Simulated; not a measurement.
### Question
Each is relaxed and computed with r²SCAN (plane waves, PAW). Which is the only metal?
A. MgO, CsCl type
B. Si3Ge, P-4m2 (Si on 2g, Si on 1a, Ge on 1c)
C. SiC, CsCl type
D. SiGe3, P-4m2 (Si on 1a, Ge on 2g, Ge on 1c)

### Answer
C, SiC, CsCl type. SiC: metal; Si3Ge: gap 0.56 eV (indirect); SiGe3: gap 0.56 eV (indirect); MgO: gap 3.49 eV (indirect). Constructed cells (a structure type filled with these elements, in neither database checked): SiC, CsCl type. Typed or built starts, not in the databases checked: Si3Ge, P-4m2 (Si on 2g, Si on 1a, Ge on 1c); SiGe3, P-4m2 (Si on 1a, Ge on 2g, Ge on 1c). Not the usual ambient phase: SiC, CsCl type; MgO, CsCl type. Unstable at this level: SiC, CsCl type; MgO, CsCl type. All cells were relaxed under the symmetry of their starts (and spin orders); stability against distortions was not tested throughout. Spin–orbit coupling is left out wherever it is not named.

Potentials: the earlier of the program's two PAW sets. The files were generated under PBE; for other functionals the program regenerates the frozen cores, and for LDA and PBEsol the local potential too.
